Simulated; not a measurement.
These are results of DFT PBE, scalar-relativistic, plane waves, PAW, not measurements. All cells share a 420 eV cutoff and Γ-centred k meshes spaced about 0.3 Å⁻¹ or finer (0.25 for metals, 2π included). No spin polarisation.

A search for Na₂GaCl₃ relaxed 24 candidates briefly (structure types from databases with the species swapped and random cells on Wyckoff sites, of up to 6 atoms) and refined the best few, then tested the leader with random kicks.

The zero of energy is the elements' standard structures at the same level (Cl₂ as a molecule); no fitted shifts are applied.

**Question.** Which structure came out lowest?

**Answer.** Space group Immm (No. 71), orthorhombic, a = 4.105 Å, b = 5.874 Å, c = 12.463 Å. Around Na lie 6 Cl at 2.83–2.94 Å; around Ga lie 6 Cl at 2.94–3.03 Å; Cl on a site of symmetry mmm is surrounded by 4 Na at 2.91 Å and 2 Ga at 2.94 Å; Cl on a site of symmetry mm2 is surrounded by 4 Na at 2.83–2.94 Å and 2 Ga at 3.03 Å. It came from a random cell (P4mm), after a further fall when its atoms were moved at random. Its energy over the elements is −1.461 eV/atom, and it has a gap of 3.19 eV on the mesh. Its phonons weren't computed. With its atoms moved at random it came back.

```cif
data_structure
_symmetry_space_group_name_H-M 'Immm'
_symmetry_Int_Tables_number 71
_cell_length_a 4.1048
_cell_length_b 5.8736
_cell_length_c 12.4635
_cell_angle_alpha 90.000
_cell_angle_beta 90.000
_cell_angle_gamma 90.000
_cell_volume 300.50
loop_
_atom_site_label
_atom_site_type_symbol
_atom_site_symmetry_multiplicity
_atom_site_Wyckoff_symbol
_atom_site_fract_x
_atom_site_fract_y
_atom_site_fract_z
_atom_site_occupancy
Na1 Na 4 i 0.50000 0.50000 0.66571 1
Ga1 Ga 2 c 0.50000 0.50000 0.00000 1
Cl1 Cl 2 b 0.50000 0.00000 0.00000 1
Cl2 Cl 4 j 0.00000 0.50000 0.82151 1
```

Kohn–Sham gaps at this level usually fall short of measured ones. The runs of the search kept here took about 290 CPU minutes on Arm Neoverse V1, a shared host. Some types were kept out of the candidates beforehand, so the set may lack a known form.
